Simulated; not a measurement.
A run. Input:

Input:
```yaml
crystal:
  lattice:
    - [4.3930487132, 0.0, 0.0]
    - [0.0, 4.3930487132, 0.0]
    - [0.0, 0.0, 2.8871750632]
  atoms:
    - { symbol: Cr, position: [0.0, 0.0, 0.0], spin: 2.08 }
    - { symbol: Cr, position: [0.5, 0.5, 0.5], spin: 2.08 }
    - { symbol: O, position: [0.3034295346, 0.3034295346, 0.0], spin: -0.06 }
    - { symbol: O, position: [0.1965704654, 0.8034295346, 0.5], spin: -0.06 }
    - { symbol: O, position: [0.6965704654, 0.6965704654, 0.0], spin: -0.06 }
    - { symbol: O, position: [0.8034295346, 0.1965704654, 0.5], spin: -0.06 }
kpoints:
  mp_grid: { grid: [6, 6, 8] }
hamiltonian:
  xc: hse06
  pseudopotentials: { kind: paw }
magnetization: { spin_polarized: true }
scf:
  occupations: { method: gaussian, width: 0.05 }
relax:
  f_tol: 0.01
  max_steps: 60
  cell: { stress_tol: 0.06 }
output: { eigenvalues: true, populations: true }
```

Output (shortened):

```
Pseudopotential: Cr, paw, valence charge 14
Pseudopotential: O, paw, valence charge 6
Functional definition: HSE06
Crystal: 6 atoms, lattice volume = 55.719 Å³
Basis set: ecut = 420 eV, 1073 PW (Γ), exchange–correlation on 60×60×40 points (8 copies of the dense FFT grid, shifted against one another)
Bands: 35, of which v1, the nominal top of the filled ones, is band 26 counted from 1 (25 counted from 0)
Symmetry: 16 space group operations
Space group: P42/mnm (ITA 136), of the structure as read, at distance tolerance 3.8e-5 Å
k-points: 50 of 288
Starting moments: Σ|m| = 4.4 μB on 6 of 6 sites
spin=Collinear: Kerker preconditioning applied to the charge; magnetization (m = ρ↑ − ρ↓) channel mixes plain (no charge-response kernel on spin).
Mixer restart at iter 4: flushing history
spin-set hold released at iteration 4 (site moments contracting)
SCF 1 converged in 15 iterations: F = -9026.750249 eV  dr2 = 4.34e-12
Crystal: 6 atoms, lattice volume = 55.719 Å³
Starting moments: Σ|m| = 4.4 μB on 6 of 6 sites; this step starts from the density that it was given
Exchange kernel: α = 0.2500, screened, ω = 0.2079 Å⁻¹, Wigner–Seitz truncation, v(0) = 1046.8189 eV·Å³, q-mesh 6×6×8, nearest image of the exchange supercell L …
Frozen-core exchange: fock
SCF 2 stopped early in 8 iterations: F = -9023.356157 eV  dr2 = 1.37e-4
  Residual-converged pass: ⟨swp⟩=4.0  Hψ=9327  notcnv=0  max |occ|·‖R‖ = 6.7e-6 eV (tolerance 6.7e-6 eV)  dr2=1.37e-4  dr2_m=7.11e-5  dr2_onsite=4.89e-5  max |Δocc| = 1.5e-8
hybrid outer 1: dexx = +5.110e-1 eV, tail = 2.39e-3 eV
Crystal: 6 atoms, lattice volume = 55.719 Å³
Exchange kernel: α = 0.2500, screened, ω = 0.2079 Å⁻¹, Wigner–Seitz truncation, v(0) = 1046.8189 eV·Å³, q-mesh 6×6×8, nearest image of the exchange supercell L …
Frozen-core exchange: fock
spin=Collinear: Kerker preconditioning applied to the charge; magnetization (m = ρ↑ − ρ↓) channel mixes plain (no charge-response kernel on spin).
SCF 3 stopped early in 8 iterations: F = -9023.357402 eV  dr2 = 1.70e-7
  Residual-converged pass: ⟨swp⟩=3.0  Hψ=7248  notcnv=0  max |occ|·‖R‖ = 6.6e-6 eV (tolerance 6.7e-6 eV)  dr2=1.71e-7  dr2_m=7.18e-8  dr2_onsite=6.88e-8  max |Δocc| = 5.1e-10
hybrid outer 2: dexx = +2.609e-3 eV, tail = 1.43e-5 eV, Δε = 1.32e-1 eV (about 1.53e-2 eV left of the loop's levels), ΔF = 3.01e-3 eV/Å (tail 1.40e-3)
Crystal: 6 atoms, lattice volume = 55.719 Å³
Exchange kernel: α = 0.2500, screened, ω = 0.2079 Å⁻¹, Wigner–Seitz truncation, v(0) = 1046.8189 eV·Å³, q-mesh 6×6×8, nearest image of the exchange supercell L …
Frozen-core exchange: fock
SCF 4 stopped early in 8 iterations: F = -9023.357452 eV  dr2 = 1.46e-9
  Residual-converged pass: ⟨swp⟩=2.0  Hψ=5947  notcnv=0  max |occ|·‖R‖ = 8.5e-7 eV (tolerance 9.4e-7 eV)  dr2=1.46e-9  dr2_m=9.94e-11  dr2_onsite=2.81e-10  max |Δocc| = 1.7e-12
hybrid outer 3: dexx = +7.533e-6 eV, tail = 2.79e-8 eV, Δε = 4.49e-3 eV (about 3.92e-4 eV left of the loop's levels), ΔF = 3.91e-4 eV/Å (tail 1.15e-4)
Crystal: 6 atoms, lattice volume = 55.719 Å³
Exchange kernel: α = 0.2500, screened, ω = 0.2079 Å⁻¹, Wigner–Seitz truncation, v(0) = 1046.8189 eV·Å³, q-mesh 6×6×8, nearest image of the exchange supercell L …
Frozen-core exchange: fock
SCF 5 converged in 7 iterations: F = -9023.357452 eV  dr2 = 1.25e-11
  Residual-converged pass: ⟨swp⟩=2.9  Hψ=6809  notcnv=0  max |occ|·‖R‖ = 1.7e-7 eV (tolerance 1.7e-7 eV)  dr2=1.34e-11  dr2_m=1.44e-12  dr2_onsite=3.92e-12  max |Δocc| = 9.3e-14
hybrid outer 4: dexx = +6.721e-9 eV, tail = 1.09e-10 eV, Δε = 1.37e-4 eV (about 2.66e-5 eV left of the loop's levels), ΔF = 1.02e-5 eV/Å (tail 9.54e-6)
[...]
hybrid outer 2: dexx = +2.868e-9 eV, tail = 2.00e-10 eV, Δε = 1.26e-4 eV (about 1.16e-5 eV left of the loop's levels), ΔF = 3.65e-5 eV/Å (tail 6.86e-5)
the last iteration of the SCF fills more bands at one k-point than at another: 26 at σ=↑ k=3 and 29 at σ=↑ k=0 …
Stability not checked (fock_operator)
the result that the run told at F = -9023.39391900 eV no longer stands: the run goes on from it, starts anew, ends without it, or has found it to be no result …
relax step   6: F+E_penalty+E_count = -9023.39391900 eV  Δ(F+E_penalty+E_count) = -6.690e-4 eV  max|allowed force component| = 1.522e-3 eV/Å  Δτ_max = 0.0000 Å  P = +0.006 GPa  Ω = 55.752 Å³  stress off target by 1.57e-1 GPa  SCF on the basis re-selected at …
Crystal: 6 atoms, lattice volume = 55.751 Å³
Exchange kernel: α = 0.2500, screened, ω = 0.2079 Å⁻¹, Wigner–Seitz truncation, v(0) = 1046.8307 eV·Å³, q-mesh 6×6×8, nearest image of the exchange supercell L …
Frozen-core exchange: fock
spin=Collinear: Kerker preconditioning applied to the charge; magnetization (m = ρ↑ − ρ↓) channel mixes plain (no charge-response kernel on spin).
SCF 24 stopped early in 7 iterations: F = -9023.393944 eV  dr2 = 2.20e-9
  Residual-converged pass: ⟨swp⟩=2.0  Hψ=4230  notcnv=0  max |occ|·‖R‖ = 4.0e-6 eV (tolerance 4.0e-6 eV)  dr2=2.20e-9  dr2_m=1.26e-9  dr2_onsite=1.06e-9  max |Δocc| = 2.1e-12
hybrid outer 1: dexx = +9.033e-5 eV, tail = 4.53e-7 eV
Crystal: 6 atoms, lattice volume = 55.751 Å³
Exchange kernel: α = 0.2500, screened, ω = 0.2079 Å⁻¹, Wigner–Seitz truncation, v(0) = 1046.8307 eV·Å³, q-mesh 6×6×8, nearest image of the exchange supercell L …
Frozen-core exchange: fock
spin=Collinear: Kerker preconditioning applied to the charge; magnetization (m = ρ↑ − ρ↓) channel mixes plain (no charge-response kernel on spin).
SCF 25 converged in 7 iterations: F = -9023.393945 eV  dr2 = 1.42e-11
  Residual-converged pass: ⟨swp⟩=2.8  Hψ=6258  notcnv=0  max |occ|·‖R‖ = 1.9e-7 eV (tolerance 2.0e-7 eV)  dr2=1.43e-11  dr2_m=9.09e-12  dr2_onsite=8.42e-12  max |Δocc| = 2.0e-13
hybrid outer 2: dexx = +1.312e-7 eV, tail = 6.98e-10 eV, Δε = 5.63e-4 eV (about 3.71e-5 eV left of the loop's levels), ΔF = 2.61e-4 eV/Å (tail 7.50e-5)
the last iteration of the SCF fills more bands at one k-point than at another: 26 at σ=↑ k=3 and 29 at σ=↑ k=0 …
Stability not checked (fock_operator)
relax step   7: F+E_penalty+E_count = -9023.39394485 eV  Δ(F+E_penalty+E_count) = -2.585e-5 eV  max|allowed force component| = 5.001e-4 eV/Å  Δτ_max = 0.0001 Å  P = +0.001 GPa  Ω = 55.751 Å³  energy of the carried Pulay correction = +2.546e-6 eV  (14 SCF iters, accepted)
Crystal: 6 atoms, lattice volume = 55.751 Å³
Exchange kernel: α = 0.2500, screened, ω = 0.2079 Å⁻¹, Wigner–Seitz truncation, v(0) = 1046.8307 eV·Å³, q-mesh 6×6×8, nearest image of the exchange supercell L …
Frozen-core exchange: fock
spin=Collinear: Kerker preconditioning applied to the charge; magnetization (m = ρ↑ − ρ↓) channel mixes plain (no charge-response kernel on spin).
SCF 26 converged in 5 iterations: F = -9023.393924 eV  dr2 = 8.30e-12
  Residual-converged pass: ⟨swp⟩=2.0  Hψ=6087  notcnv=0  max |occ|·‖R‖ = 1.6e-7 eV (tolerance 2.0e-7 eV)  dr2=8.20e-12  dr2_m=7.90e-13  dr2_onsite=3.66e-12  max |Δocc| = 2.2e-13
hybrid outer 1: dexx = +4.674e-8 eV, tail = 1.80e-10 eV
Crystal: 6 atoms, lattice volume = 55.751 Å³
Exchange kernel: α = 0.2500, screened, ω = 0.2079 Å⁻¹, Wigner–Seitz truncation, v(0) = 1046.8307 eV·Å³, q-mesh 6×6×8, nearest image of the exchange supercell L …
Frozen-core exchange: fock
spin=Collinear: Kerker preconditioning applied to the charge; magnetization (m = ρ↑ − ρ↓) channel mixes plain (no charge-response kernel on spin).
SCF 27 converged in 2 iterations: F = -9023.393924 eV  dr2 = 6.14e-12
  Residual-converged pass: ⟨swp⟩=2.0  Hψ=5919  notcnv=0  max |occ|·‖R‖ = 1.9e-7 eV (tolerance 2.0e-7 eV)  dr2=6.16e-12  dr2_m=5.71e-13  dr2_onsite=1.98e-12  max |Δocc| = 4.1e-13
hybrid outer 2: dexx = +4.661e-12 eV, tail = 1.73e-11 eV, Δε = 5.00e-6 eV (about 1.64e-6 eV left of the loop's levels), ΔF = 1.13e-6 eV/Å (tail 6.48e-5)
the last iteration of the SCF fills more bands at one k-point than at another: 26 at σ=↑ k=3 and 29 at σ=↑ k=0 …
Stability not checked (fock_operator)
relax step   8: F+E_penalty+E_count = -9023.39392357 eV  Δ(F+E_penalty+E_count) = +2.128e-5 eV  max|allowed force component| = 4.702e-4 eV/Å  Δτ_max = 0.0000 Å  P = +0.001 GPa  Ω = 55.751 Å³  stress off target by 9.84e-3 GPa  SCF on the basis re-selected at …
the relaxation's final electronic state is not compared with the one that a single-point calculation of its input finds at the relaxed geometry …
hybrid SCF converged: 2 outer / 7 inner (+0 warm-up), last move |dexx| = 4.66e-12 eV, tail = 1.73e-11 eV
Magnetization: 4.0000 μB (28.0000 up, 24.0000 down)
Absolute magnetization: 5.0344 μB (∫|ρ↑−ρ↓|, with the PAW one-centre terms)
Spin contamination: 0.1903 ħ² per cell (⟨S²⟩ above its minimum at these occupations)
Per-site moments (μB) at R_I (Å): [(1.811783936425524, 0.7632981601488441), (1.8117839364255248, 0.7632981601488443), (-0.11139516826160875, 0.7632981601488443), (-0.11139516826160886, 0.7632981601488443), (-0.11139516826160888, 0.7632981601488441), …
Free energy (F): -9023.393924 eV
Frozen-core exchange: fock
Harris-Foulkes:  -9023.393924 eV  (|F-HF|=1.82e-12)
Internal energy: -9023.393573 eV  (E = F + TS)
E sigma→0 (E₀):  -9023.393748 eV
Entropy (-TS):   -0.000350 eV (-0.058 meV/atom)
Fermi energy:    10.266487 eV
--- Per-component energies (eV) ---
  E_band       = -622.563848
  E_kinetic    = 1382.500087
  E_local      = -4325.034567  (includes V_loc(G=0)·N_el)
  E_nonlocal   = 337.259118
  E_hartree    = 1722.178235
  E_xc         = -458.484999
  E_vxc        = -580.110836  (∫ρ·V_xc dr)
  E_exx        = -187.906290  (= α·E_x^exact, valence–valence)
  E_paw        = -2940.133444  (= ΣΔE_a)
  E_vpaw       = -505.732506  (= ΣTr[D̂ρ^β])
  E_aug_tail   = 0.010804  (compensation charges beyond the density's cutoff)
  E_ewald      = -4553.293423
  E_core_change = -0.489095  (= ΣΔE_core)
  E_smearing   = -0.000350  (= −TS)
  E_closure    = 0.000000  (closes the sum)
  Σ components = -9023.393924   (vs F -9023.393924, Δ=0.00e0)
--- Forces (eV/Å), atoms counted from 1 ---
  atom   1  Cr     0.00000000     0.00000000     0.00000000
  atom   2  Cr     0.00000000     0.00000000     0.00000000
  atom   3  O     -0.00047021    -0.00047021     0.00000000
  atom   4  O      0.00047021    -0.00047021     0.00000000
  atom   5  O      0.00047021     0.00047021     0.00000000
  atom   6  O     -0.00047021     0.00047021     0.00000000
  max |Σ_I F_I| component: 0.0 eV/Å
--- Stress (GPa, compression-positive) ---
       -0.004011       0.000000       0.000000
        0.000000      -0.004011       0.000000
        0.000000       0.000000       0.009840
  P = ⅓ Tr σ = 0.0006 GPa (0.006 kbar)
--- Band table (eV; the first three rows and the last of 100) ---
  k-point 0 ↑: bands = ["-68.5672", "-68.5614", "-38.3578", "-38.3578", "-38.3025", "-38.3025", "-38.2544", "-38.2389", "-11.4630", "-9.5613", "-9.0392", "-9.0392", "1.5331", "2.4529", "3.0038", "4.2456", "4.2456", "6.1534", "6.1534", "6.3287", "6.7983", …
  k-point 1 ↑: bands = ["-68.5651", "-68.5597", "-38.3530", "-38.3530", "-38.3017", "-38.3017", "-38.2771", "-38.2629", "-11.3044", "-9.5158", "-9.0777", "-9.0777", "1.7654", "2.6147", "3.2039", "4.0542", "4.0542", "5.6716", "6.4136", "6.4686", "6.4686", …
  k-point 2 ↑: bands = ["-68.5600", "-68.5559", "-38.3408", "-38.3408", "-38.3315", "-38.3209", "-38.3002", "-38.3002", "-10.8748", "-9.4423", "-9.1714", "-9.1714", "2.3723", "3.0046", "3.7909", "3.8209", "3.8209", "4.6512", "5.5226", "6.5434", "6.5434", …
  k-point 49 ↓: bands = ["-65.6227", "-65.6227", "-35.5276", "-35.5276", "-35.3348", "-35.3348", "-34.7600", "-34.7600", "-9.7842", "-9.7842", "-9.6983", "-9.6983", "3.2093", "3.2093", "3.3828", "3.3828", "5.0618", "5.0618", "6.0160", "6.0160", "7.4368", …
--- Relaxed structure (6 steps of the walk, 6 accepted, 2 SCFs on fresh bases) ---
  F+E_penalty+E_count = -9023.39392357 eV   max|allowed force component| = 4.702e-4 eV/Å   (the final SCF, on the basis selected at the relaxed cell)
  cell:  # Å, volume = 55.7510 Å³
    - [4.367547304982684, 0.0, 0.0]
    - [0.0, 4.367547304982684, 0.0]
    - [0.0, 0.0, 2.9226552484592334]
  atoms:
    - { symbol: Cr, position: [0.0, -1.3111222791639956e-19, 0.0] }
    - { symbol: Cr, position: [0.5, 0.5, 0.49999999999999994] }
    - { symbol: O, position: [0.2995833323952296, 0.2995833323952296, 0.0] }
    - { symbol: O, position: [0.2004166676047704, 0.7995833323952296, 0.49999999999999994] }
    - { symbol: O, position: [0.7004166676047705, 0.7004166676047705, 0.0] }
    - { symbol: O, position: [0.7995833323952296, 0.2004166676047704, 0.49999999999999994] }
--- Löwdin populations: 6 sites ---
  site symbol       q [e]    m [muB]
     0     Cr     12.5052     2.1979
     1     Cr     12.5052     2.1979
     2      O      6.6777    -0.1254
     3      O      6.6777    -0.1254
     4      O      6.6777    -0.1254
     5      O      6.6777    -0.1254
  spilling = 0.005363 (of n_electrons = 52.000000)
```

Cost: roughly 40 core-minutes on shared cores.

Space group P4_2/mnm (rutile). The cell was relaxed with HSE06 under the symmetry of its start. The runs shown start from the moments given; the last run of the workflow is ferromagnetic, chosen from 5 collinear starts compared with r²SCAN at the starting geometry (ties went to the first, and starts can fall back to one state), not a proven ground state. Textbook magnetic order: ferromagnetic.

Potentials: the later of the program's two PAW sets.

The program is a plane-wave DFT code.
